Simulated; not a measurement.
An input:

Input:
```yaml
crystal:
  lattice:
    - [1.3361329151, -5.656573742, 0.0]
    - [1.3361329151, 5.656573742, 0.0]
    - [0.0, 0.0, 4.5052418024]
  atoms:
    - { symbol: Ta, position: [0.6808193769, 0.3191806231, 0.25] }
    - { symbol: Ag, position: [0.9359911271, 0.0640088729, 0.25] }
    - { symbol: Ta, position: [0.3191806231, 0.6808193769, 0.75] }
    - { symbol: Ag, position: [0.0640088729, 0.9359911271, 0.75] }
kpoints:
  mp_grid: { grid: [16, 16, 9] }
basis: { xc_grid: 2 }
hamiltonian:
  xc: pbesol
  pseudopotentials: { kind: paw }
scf:
  occupations: { method: gaussian, width: 0.1 }
relax:
  f_tol: 0.002
  max_steps: 60
  cell: { stress_tol: 0.015 }
output: { eigenvalues: true }
```

### Question
How many symmetry operations and irreducible k-points will the run report?

### Answer
8 operations, 365 of 2304 k-points.

### Question
With a cutoff of 420 eV, how many plane waves at Γ?

### Answer
1357.

It took roughly 5 core-minutes on shared server cores.

Space group Cmcm. The start of the workflow was typed in or built on a structure type; neither database checked (COD, Materials Project) lists it. Its standing as an ambient phase is unchecked. Symmetry was held in the PBEsol relaxation; its stability against distortions is not shown here. No spin polarisation was allowed. Its formation energy is positive at this level, so the cell may be metastable or incomplete. Scalar-relativistic: spin–orbit coupling is off unless named, which matters more the heavier the elements.

Potentials: the later of the program's two PAW sets.

The program is a plane-wave DFT code.
